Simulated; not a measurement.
According to plane-wave PAW r²SCAN, CoIrPt in the trigonal phase (P3m1; Co on 1a, Pt on 1b, Ir on 1c) relaxes to a = 2.693 Å, c = 6.578 Å. Co has 12 nearest neighbours from 2.56 Å (cuboctahedral); Pt has 12 nearest neighbours from 2.64 Å (cuboctahedral). Its formation energy from the elements is 0.013 eV/atom, with no fitted shifts.

Electronic character: metallic (no gap). The magnetic state found is ferromagnetic. The net moment is 1.01 μB per atom.

Bader charges are Co +0.50, Pt -0.28, Ir -0.23 e.

The start of the workflow was typed in or built on a structure type; neither database checked (COD, Materials Project) lists it. Its standing as an ambient phase is unchecked. The r²SCAN relaxation kept the symmetry of its start; whether a distortion lowers the energy is not shown. The final state is ferromagnetic, chosen from 3 collinear starts compared on coarse meshes (ties went to the first, and starts can fall back to one state), not a proven ground state. Other orbital occupations within this spin state were not tried. For itinerant 3d metals, meta-GGAs of the SCAN family and hybrids are commonly reported to give too large moments. Axis ratios of metals converge slowly with the k-mesh, so a and c are less sure than the volume. The references are the lowest solids computed at this level, not always the standard phases. Scalar-relativistic: spin–orbit coupling is off unless named, which matters more the heavier the elements.

Potentials: the earlier of the program's two PAW sets. The files were generated under PBE; for other functionals the program regenerates the frozen cores, and for LDA and PBEsol the local potential too.
